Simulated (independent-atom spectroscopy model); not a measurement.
Calculated for a thin film: kinematic factor at the mean atomic weight, Rutherford cross section in the laboratory frame with L'Ecuyer screening, area = atoms × cross section. Energy loss, isotope splitting and nuclear resonances are left out, resolution is ideal, and atoms about as light as the ion give no peak. Conditions: 2 MeV ⁷Li ions, scattering angle 150°.

Q: Which composition gives this spectrum?

```csv
energy (keV),relative intensity
1238,19.9
1277,100.0
1489,49.0
```

In this model the signal per atom, relative to the largest, is 0.405 for the peak at 1238, 0.510 for the peak at 1277, 1.00 for the peak at 1489.

A. YMnNi₄
B. Y₃Mn₂Ni₂
C. Y₂Mn₃Ni₈
D. Y₂Mn₃Ni₅

A: A. Assignments: 1238 Mn, 1277 Ni, 1489 Y. Intensity over signal per atom gives Mn 19.9/0.405 ≈ 49, Ni 100.0/0.510 ≈ 200, Y 49.0/1.00 ≈ 49, in the ratio 1 : 4 : 1.
